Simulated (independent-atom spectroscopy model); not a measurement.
# Ion backscattering of ThAu₂

Material: ThAu₂, density 15.58 g/cm³ (from a cell in the Crystallography Open Database). Calculated for a thin film: kinematic factor at the mean atomic weight, Rutherford cross section in the laboratory frame with L'Ecuyer screening, area = atoms × cross section. Energy loss, isotope splitting and nuclear resonances are left out, resolution is ideal, and atoms about as light as the ion give no peak.

Input settings:

```yaml
task: "rbs"
elements: ["Th", "Au"]
counts: [1, 2]
density: 15.58   # g/cm^3
ion: "Li"
ion_energy: 3.0   # MeV
scattering_angle: 170   # deg
```

Conditions: 3 MeV ⁷Li ions, scattering angle 170°.

```csv
energy (keV),assignment,relative intensity,kinematic factor,cross section (b/sr)
2604,Au,100.0,0.8681,8.05
2661,Th,64.7,0.8869,10.4
```
